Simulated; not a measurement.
Pt3W:
```
Pt3W
1.0
    3.92282     0.00000     0.00000
    0.00000     3.92282     0.00000
    0.00000     0.00000     3.92282
Pt W
3 1
Direct
  0.00000   0.50000   0.50000
  0.50000   0.50000   0.00000
  0.50000   0.00000   0.50000
  0.00000   0.00000   0.00000
```

Relaxed with PBEsol.

Q: Decompose the optical modes at the zone centre into irreducible representations, and say which are infrared and Raman allowed.

A: Point group m-3m: Γ_opt = 2T1u + T2u. Infrared: T1u. Raman: none.

Q: Assign frequencies (DFPT, DFT-PBEsol with PAW potentials).

A: T2u 103, T1u 110, T1u 161 cm⁻¹.

Space group Pm-3m (Cu3Au type). The cell is a constructed one: a structure type filled with these elements; neither database checked (COD, Materials Project) lists it. Its standing as an ambient phase is unchecked. The cell was relaxed with PBEsol under the symmetry of its start; whether a distortion lowers the energy is not shown. No spin polarisation was allowed. As this level gives no gap, phonon frequencies hold no LO–TO term and depend on the k-mesh and smearing (Fermi–Dirac, 0.1 eV here). Scalar-relativistic: spin–orbit coupling is off unless named, which matters more the heavier the elements.

Potentials: the earlier of the program's two PAW sets. The files were generated under PBE; for other functionals the program regenerates the frozen cores, and for LDA and PBEsol the local potential too.
